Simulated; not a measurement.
Bi started on a Ga site and Bi started on a Ga site, 9.42 Å apart on the ideal sites in zincblende GaP, 64 atoms, charge 0

The calculation used DFT, PBEsol, PAW, plane waves.

Command:

```sh
dft run in.yaml --threads 4 --pin off --max-ram 42750MiB --runs-dir r --events-out ev --progress --plain --backend cuda --devices 0, --max-vram 37GiB
```

The input less its lattice and atoms:

```yaml
crystal:
  symmetry: { detect: false }
kpoints:
  mp_grid: { grid: [1, 1, 1], shift: [0.25, 0.25, 0.25] }
hamiltonian:
  xc: pbesol
scf:
  occupations: { method: fermi_dirac, width: 0.01 }
relax:
  f_tol: 0.03
  max_steps: 80
  escape_saddle: false
  adjacent_minimum: "off"
output:
  forces: true
  eigenvalues: true
  populations: true
```

Start:

```xyz
64
Lattice="10.8770 0.0000 0.0000 0.0000 10.8770 0.0000 0.0000 0.0000 10.8770" Properties=species:S:1:pos:R:3 pbc="T T T"
Bi   10.8757    0.0195   10.8735
Bi    5.4670    5.4603    5.4056
Ga    0.0182    0.0134    5.4217
Ga    0.0040    5.4254    0.0148
Ga   10.8426    5.4346    5.4858
Ga    5.4405    0.0024   10.8767
Ga    5.4347    0.0005    5.4176
Ga    5.4519    5.4369    0.0185
Ga    2.7089    2.7207   10.8488
Ga    2.7142    2.7059    5.4364
Ga    2.7075    8.1747    0.0138
Ga    2.7027    8.1501    5.4437
Ga    8.1585    2.6932   10.8354
Ga    8.1515    2.7314    5.4351
Ga    8.1561    8.1999    0.0176
Ga    8.1490    8.1454    5.4445
Ga    2.7542    0.0018    2.7410
Ga    2.7183   10.8678    8.1395
Ga    2.7357    5.4346    2.7165
Ga    2.7128    5.4439    8.1912
Ga    8.1381   10.8610    2.7441
Ga    8.1671   10.8357    8.1427
Ga    8.1782    5.4278    2.7233
Ga    8.1612    5.4428    8.1352
Ga    0.0049    2.7137    2.6978
Ga   10.8696    2.7409    8.1115
Ga    0.0101    8.1683    2.7428
Ga    0.0075    8.1698    8.1508
Ga    5.4536    2.7137    2.7047
Ga    5.4324    2.6895    8.1759
Ga    5.4338    8.1443    2.7050
Ga    5.4538    8.2111    8.1667
P     1.3492    1.3290    1.3329
P     1.3604    1.3476    6.7885
P     1.3448    6.8186    1.3383
P     1.3370    6.8019    6.8202
P     6.8060    1.3606    1.3937
P     6.8307    1.3524    6.8002
P     6.8049    6.7815    1.3604
P     6.8131    6.8151    6.8082
P     4.0968    4.0716    1.3485
P     4.0909    4.0783    6.7711
P     4.0725    9.5478    1.3839
P     4.0530    9.5111    6.8366
P     9.5322    4.0819    1.3462
P     9.5347    4.0813    6.7844
P     9.5096    9.5239    1.3644
P     9.5305    9.5351    6.8025
P     4.0641    1.3600    4.0430
P     4.0761    1.3536    9.5181
P     4.0409    6.8201    4.0775
P     4.0471    6.7633    9.5162
P     9.5100    1.3527    4.1028
P     9.5011    1.3505    9.5602
P     9.4767    6.7935    4.0941
P     9.5172    6.8187    9.5168
P     1.3622    4.0602    4.1060
P     1.3675    4.0849    9.5418
P     1.3660    9.5376    4.0845
P     1.3545    9.4825    9.5289
P     6.7915    4.1023    4.1349
P     6.8124    4.0605    9.5258
P     6.8157    9.4887    4.0975
P     6.8058    9.5139    9.5070
```

Steps:

| step | energy less the first (eV) | largest force component (eV/Å) |
| --- | --- | --- |
| start | 0.000 | 3.710 |
| 1 | -4.709 | 1.437 |
| 2 | -6.023 | 0.108 |
| 3 | -6.043 | 0.082 |
| 4 | -6.064 | 0.046 |
| 5 | -6.067 | 0.030 |
| 6 | -6.068 | 0.010 |

A structure on the way, about -6.04 eV from the start:

```
Bi Ga P
1.0
    10.87698    0.00000    0.00000
     0.00000   10.87698    0.00000
     0.00000    0.00000   10.87698
Bi Ga P
2 30 32
Direct
  0.99300 0.99189 0.99254
  0.49315 0.49596 0.49401
  0.99945 0.00016 0.50018
  0.99943 0.50049 0.99966
  0.00013 0.49921 0.49961
  0.50037 0.00017 0.99967
  0.49928 0.00019 0.49951
  0.49949 0.49917 0.00044
  0.25253 0.25271 0.99929
  0.24683 0.24686 0.50102
  0.25626 0.74514 0.00205
  0.24493 0.75602 0.50207
  0.74546 0.25578 0.00154
  0.75557 0.24540 0.50195
  0.74688 0.74684 0.00172
  0.75328 0.75306 0.49967
  0.25330 0.99893 0.25321
  0.25634 0.00140 0.74526
  0.24649 0.50044 0.24687
  0.24590 0.50118 0.75636
  0.74499 0.00129 0.25705
  0.74722 0.00054 0.74687
  0.75633 0.50100 0.24578
  0.75326 0.49916 0.75378
  0.99926 0.25262 0.25275
  0.00158 0.25637 0.74532
  0.00181 0.74519 0.25682
  0.00114 0.74660 0.74694
  0.50090 0.24698 0.24685
  0.50161 0.24511 0.75610
  0.50158 0.75597 0.24509
  0.49928 0.75361 0.75401
  0.13502 0.13448 0.13517
  0.12305 0.12304 0.62588
  0.12272 0.62547 0.12313
  0.12569 0.62224 0.62311
  0.62584 0.12291 0.12336
  0.62286 0.12508 0.62315
  0.62294 0.62233 0.12593
  0.63649 0.63652 0.63715
  0.37594 0.37597 0.12643
  0.35867 0.35808 0.64729
  0.37580 0.87779 0.12283
  0.37779 0.87529 0.62305
  0.87765 0.37526 0.12298
  0.87522 0.37762 0.62322
  0.85768 0.85762 0.14908
  0.87685 0.87636 0.62641
  0.37624 0.12643 0.37628
  0.37531 0.12314 0.87762
  0.35636 0.64899 0.35668
  0.37780 0.62293 0.87579
  0.87725 0.12342 0.37567
  0.85820 0.14786 0.85781
  0.87547 0.62285 0.37793
  0.87635 0.62667 0.87671
  0.12615 0.37590 0.37632
  0.12295 0.37553 0.87774
  0.12297 0.87791 0.37592
  0.14873 0.85729 0.85752
  0.64692 0.35839 0.35887
  0.62296 0.37730 0.87569
  0.62266 0.87500 0.37805
  0.62674 0.87669 0.87703
```

End:

```xyz
64
Lattice="10.8770 0.0000 0.0000 0.0000 10.8770 0.0000 0.0000 0.0000 10.8770" Properties=species:S:1:pos:R:3 pbc="T T T"
Bi   10.7474   10.7481   10.7510
Bi    5.3127    5.3097    5.3139
Ga   10.8586   10.8585    5.4456
Ga   10.8586    5.4431   10.8611
Ga    0.0043    5.4196    5.4224
Ga    5.4428   10.8585   10.8615
Ga    5.4203    0.0035    5.4223
Ga    5.4203    5.4201    0.0060
Ga    2.7419    2.7406    0.0061
Ga    2.6855    2.6853    5.4674
Ga    2.7961    8.1130    0.0376
Ga    2.6750    8.2349    5.4757
Ga    8.1142    2.7955    0.0383
Ga    8.2342    2.6752    5.4766
Ga    8.1236    8.1228    0.0295
Ga    8.1802    8.1796    5.4454
Ga    2.7408    0.0035    2.7427
Ga    2.7969    0.0350    8.1156
Ga    2.6860    5.4645    2.6884
Ga    2.6740    5.4736    8.2379
Ga    8.1137    0.0354    2.7981
Ga    8.1241    0.0269    8.1260
Ga    8.2348    5.4737    2.6773
Ga    8.1792    5.4428    8.1822
Ga    0.0039    2.7397    2.7431
Ga    0.0357    2.7963    8.1152
Ga    0.0357    8.1127    2.7985
Ga    0.0279    8.1232    8.1261
Ga    5.4641    2.6847    2.6879
Ga    5.4742    2.6754    8.2364
Ga    5.4738    8.2343    2.6781
Ga    5.4436    8.1804    8.1834
P     1.4152    1.4144    1.4161
P     1.3289    1.3280    6.8089
P     1.3291    6.8054    1.3312
P     1.3687    6.7663    6.7685
P     6.8061    1.3285    1.3312
P     6.7667    1.3676    6.7691
P     6.7663    6.7663    1.3711
P     6.8541    6.8551    6.8572
P     4.0848    4.0845    1.3905
P     3.8861    3.8871    7.0795
P     4.0936    9.5527    1.3507
P     4.1156    9.5311    6.7892
P     9.5540    4.0933    1.3510
P     9.5317    4.1152    6.7894
P     9.3251    9.3243    1.6411
P     9.5235    9.5225    6.8301
P     4.0837    1.3874    4.0868
P     4.0944    1.3481    9.5552
P     3.8874    7.0759    3.8901
P     4.1149    6.7867    9.5339
P     9.5528    1.3482    4.0965
P     9.3255    1.6391    9.3269
P     9.5321    6.7865    4.1174
P     9.5230    6.8270    9.5249
P     1.3881    4.0835    4.0862
P     1.3478    4.0925    9.5567
P     1.3478    9.5536    4.0955
P     1.6388    9.3256    9.3278
P     7.0769    3.8857    3.8880
P     6.7874    4.1141    9.5349
P     6.7875    9.5318    4.1173
P     6.8282    9.5237    9.5263
```

The calculation finished and met its thresholds.

Time: 13 s of wall time on one NVIDIA H100 with 4 processor threads, on a host shared with other runs; peak host memory 1.6 GiB.

(1) How much energy did the relaxation gain, and which atom moved most?

The one k point has no symmetry partners, which can distort the end along one axis.

Answers

(1) 6.07 eV in 6 steps, from a start with small random displacements; atom 61 (P) moved 0.44 Å, the median atom 0.06 Å (drift of the whole cell removed).
